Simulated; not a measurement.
HfVF6: settings compared

Input:

```yaml
crystal:
  lattice:
    - [2.7929949, 1.6125323, 4.5609402]
    - [-2.7929949, 1.6125323, 4.5609402]
    - [-2.7929949, -4.83760683, 0.0]
  atoms:
    - { symbol: Hf, position: [0.0, 0.5, 0.5] }
    - { symbol: F, position: [0.468, 0.724, 0.234] }
    - { symbol: F, position: [0.958, 0.234, 0.724] }
    - { symbol: F, position: [0.958, 0.234, 0.234] }
    - { symbol: F, position: [0.532, 0.276, 0.766] }
    - { symbol: F, position: [0.042, 0.766, 0.766] }
    - { symbol: F, position: [0.042, 0.766, 0.276] }
    - { symbol: V, position: [0.0, 0.0, 0.0] }
  symmetry: { tolerance: 0.0003 }
kpoints:
  mp_grid: { grid: [5, 5, 5], shift: [0, 0, 0] }
magnetization:
  spin_polarized: false
scf:
  occupations: { method: fermi_dirac }
hamiltonian:
  pseudopotentials: { kind: paw }
  xc: r2scan
basis:
  ecutwfc: 500
output:
  forces: true
  stress: true
  eigenvalues: true
```

Launch command:

```bash
dft run input.yaml --threads 1 --pin off --max-ram 2560MiB --backend cpu --events-out ev --progress --plain --runs-dir out
```

Origin of the cell: a known structure type with other elements, at an estimated volume, so it need not be a known compound.

The smearing width isn't typed, so it takes its default of 0.1 eV.

Output of this run (shortened):

```
Warning: crystal.lattice misses the space group found at crystal.symmetry.tolerance 3.0e-4 in a digit that the deck types, which is why this is a warning: making the lattice exact moves one o […]
Pseudopotentials: kind: paw
Pseudopotential: Hf, paw, valence charge 26, recommended cutoff 500 eV (meta_gga), Hf.paw
Pseudopotential: F, paw, valence charge 7, recommended cutoff 500 eV (meta_gga), F.paw
Pseudopotential: V, paw, valence charge 13, recommended cutoff 500 eV (meta_gga), V.paw
Functional definition: r2SCAN
  exchange = r2scan_x(k0 = k0, k1 = k1, a1 = a1)
  correlation = r2scan_c
Crystal: 8 atoms, lattice volume = 123.249 Å³
Basis set: ecut = 500 eV, 3119 PW (Γ), exchange–correlation on 180×180×180 points (64 copies of the dense FFT grid, shifted against one another)
Bands: 49, of which v1, the nominal top of the filled ones, is band 41 counted from 1 (40 counted from 0)
[… 12 lines left out …]
Initial density: superposition of atomic densities (neutral atoms: chi_scale 0, normalization atom), corrected by the library's trained network
Functional: x = r2scan, c = r2scan; τ floored in thin density (d = 2e-4 eV/Å³)
SCF iter   1: F=—  HF=-23516.216217 eV  Δρ=1.02e-2  dr2=1.10e-1  dr2_τ=3.11e-1
SCF iter   2: F=—  HF=-23516.401461 eV  Δρ=7.08e-3  dr2=7.13e-2  dr2_τ=9.96e-3
SCF iter   3: F=—  HF=-23516.366670 eV  Δρ=2.46e-3  dr2=9.32e-3  dr2_τ=1.52e-3
SCF iter   4: F=—  HF=-23516.362765 eV  Δρ=1.15e-3  dr2=1.46e-3  dr2_τ=5.11e-5
SCF iter   5: F=—  HF=-23516.362499 eV  Δρ=5.44e-4  dr2=5.07e-4  dr2_τ=1.58e-5
SCF iter   6: F=—  HF=-23516.362484 eV  Δρ=2.70e-4  dr2=1.21e-4  dr2_τ=2.47e-6
SCF iter   7: F=—  HF=-23516.362460 eV  Δρ=8.18e-5  dr2=1.20e-5  dr2_τ=3.42e-7
SCF iter   8: F=—  HF=-23516.362613 eV  Δρ=1.77e-5  dr2=3.05e-7  dr2_τ=2.39e-8
SCF iter   9: F=-23516.362613 eV  HF=-23516.362613 eV  Δρ=9.31e-6  dr2=4.88e-8  dr2_τ=6.00e-9
SCF 1 converged in 9 iterations: F = -23516.362613 eV  dr2 = 4.88e-8
SCF converged after 9 iterations
Free energy (F): -23516.362613 eV
Harris-Foulkes:  -23516.362613 eV  (|F-HF|=1.64e-9)
Internal energy: -23516.075748 eV  (E = F + TS)
E sigma→0 (E₀):  -23516.219181 eV
Entropy (-TS):   -0.286865 eV (-35.858 meV/atom)
Fermi energy:    8.429454 eV
--- Per-component energies (eV) ---
  E_band       = -918.347158
  E_kinetic    = 2005.050581
  E_local      = -13679.653676  (includes V_loc(G=0)·N_el)
  E_nonlocal   = -853.259625
  E_hartree    = 5947.397863
  E_xc         = -880.773213
  E_vxc        = -1167.177270  (∫ρ·V_xc dr)
  E_paw        = -9291.183918  (= ΣΔE_a)
  E_vpaw       = 804.878618  (= ΣTr[D̂ρ^β])
  E_aug_tail   = 0.006182  (compensation charges beyond the density's cutoff)
  E_vtau       = 77.003208  (kinetic-family band-sum trace: ∫τ·v_τ [+ j·A + Jᵃ·Aᵃ] dr)
  E_ewald      = -6763.527335
  E_core_change = -0.132608  (= ΣΔE_core)
  E_smearing   = -0.286865  (= −TS)
  Σ components = -23516.362613   (vs F -23516.362613, Δ=0.00e0)
--- Forces (eV/Å), atoms counted from 1 ---
  atom   1  Hf    -0.000000     0.000000    -0.000000
[… 2 lines left out …]
  atom   4  F     -1.528617    -0.882548     2.579627
  atom   5  F     -1.528617     0.882548    -2.579627
  atom   6  F      1.528617     0.882548    -2.579627
  atom   7  F     -0.000000    -1.765094    -2.579628
  atom   8  V      0.000000    -0.000000     0.000000
  max |Σ_I F_I| component: 2.22e-16 eV/Å
--- Stress (GPa, compression-positive) ---
        6.124509       0.000000      -0.000000
        0.000000       6.124509       0.000002
       -0.000000       0.000002      -0.319768
  P = ⅓ Tr σ = 3.9764 GPa (39.764 kbar)
```

The same input was run again with these changes:

1. `hamiltonian.xc` r2scan → pbesol; `basis.ecutrho_ratio` default → 9; `accuracy` default → high
2. `scf.eigensolver.kind` default → davidson; `scf.occupations.method` fermi_dirac → gaussian; `scf.occupations.width` default → 0.01
3. `kpoints.mp_grid.grid` [5, 5, 5] → [3, 3, 3]
4. `hamiltonian.xc` r2scan → revpbe; `hamiltonian.pseudopotentials` { kind: paw } → { kind: nc, accuracy: standard }; `scf.lower_state_search` default → "off"

```json
{"run": "base", "end": "converged", "SCF iterations": "9", "P (GPa)": "3.98", "max force component (eV/Å)": "2.580", "moment (μB)": "–", "ΔE(σ→0) (meV/atom)": "0"}
{"run": "1", "end": "converged", "SCF iterations": "12", "P (GPa)": "2.82", "max force component (eV/Å)": "2.387", "moment (μB)": "–", "ΔE(σ→0) (meV/atom)": "–"}
{"run": "2", "end": "converged", "SCF iterations": "15", "P (GPa)": "3.65", "max force component (eV/Å)": "2.570", "moment (μB)": "–", "ΔE(σ→0) (meV/atom)": "4.51"}
{"run": "3", "end": "converged", "SCF iterations": "11", "P (GPa)": "4.13", "max force component (eV/Å)": "2.573", "moment (μB)": "–", "ΔE(σ→0) (meV/atom)": "6.50"}
{"run": "4", "end": "converged", "SCF iterations": "15", "P (GPa)": "8.87", "max force component (eV/Å)": "2.240", "moment (μB)": "–", "ΔE(σ→0) (meV/atom)": "–"}
```

Energies are compared only where functional, datasets, charge and starting cell are the same.

Not properties of the system: run 3 (too coarse or loose: `kpoints.mp_grid.grid` = [3, 3, 3]).

Caveats of the base run: no spin polarisation, so a magnetic state may lie lower; no spin-orbit coupling, though heavy elements are present; the k mesh is coarse if the cell is a metal.

Run 4: forces of this functional can be a tenth off on datasets made under PBE; the cutoff lies below the datasets' advice.

The base run ran for 9.1 s on 1 thread of Intel(R) Xeon(R) 6975P-C (Granite Rapids), on a shared host, peak memory 1 GiB, from the program's own first density.
